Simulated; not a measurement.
Data sheet: AgI (DFT)

AgI:
```xyz
2
Lattice="0.0000 3.0772 3.0772 3.0772 0.0000 3.0772 3.0772 3.0772 0.0000" Properties=species:S:1:pos:R:3 pbc="T T T"
Ag     0.0000     0.0000     0.0000
I      3.0772     3.0772     3.0772
```

Space group Fm-3m (No. 225), rock salt; conventional cell a = 6.154 Å, b = 6.154 Å, c = 6.154 Å, α = 90.00°, β = 90.00°, γ = 90.00°.

Method: the unnamed program at the HSE06 level (PAW). Geometry: relaxed at this level of theory. Other levels are named where they apply.

**Cell and energy**

```json
{
 "volume_per_atom": "29.14 Å³",
 "density": "6.69 g/cm³"
}
```

**Electronic structure**

```json
{
  "band_gap": "1.86 eV (indirect)",
  "valence_band_maximum": "at L",
  "conduction_band_minimum": "at X (3 equivalent valleys)",
  "smallest_direct_gap_on_the_standard_path": "3.38 eV",
  "Gap with spin–orbit coupling": "1.57 eV (at the special points and the edges found without it)"
}
```

**Mechanics**

```json
{
 "Bulk modulus (Birch–Murnaghan fit)": "34.3 GPa",
 "Pressure derivative B′": "5.5"
}
```

**Charges**

```json
{
 "bader_charges": "Ag +0.42, I -0.42 e"
}
```

This is a known high-pressure phase of the composition, computed here at zero pressure and temperature. The cell was relaxed with HSE06 under the symmetry of its start; its stability against distortions is not shown here. The run is not spin-polarised. The hybrid was solved on a coarse mesh, the path and, where they were found, the r²SCAN edge points; its band edges are the extreme levels among these. Scalar-relativistic: spin–orbit coupling is off unless named, which matters more the heavier the elements.

Potentials: the later of the program's two PAW sets.
